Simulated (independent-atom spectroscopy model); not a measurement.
**YbBi₂IO₄: microprobe k-ratios**

Material: YbBi₂IO₄, density 9.057 g/cm³ (from a cell in the Crystallography Open Database). k-ratios are calculated against notional pure-element standards by Monte Carlo with 8000 tracks; absorption is included, secondary fluorescence is not, and H to Be give no line. Absorption of lines under 1 keV comes from tables that are poor there, so their k-ratios are uncertain by tens of per cent; lines near an edge of the matrix are ill-defined too.

Beam 20 keV at normal incidence, take-off angle 40°.

```tsv
line	mass share (%)	k-ratio	k / mass fraction	escaping fraction	mean depth (nm)
Yb Lα	22.1	0.207	0.94	0.92	240
Bi Mα	53.5	0.433	0.81	0.60	310
I Lα	16.2	0.133	0.82	0.70	290
O Kα	8.2	0.0292	0.36	0.13	350
```

Run: 0.73 s of CPU time on 1 thread of Intel(R) Xeon(R) Processor @ 2.60GHz (shared host), peak memory 0.87 GiB. The time includes the standards where they had not yet been cached.
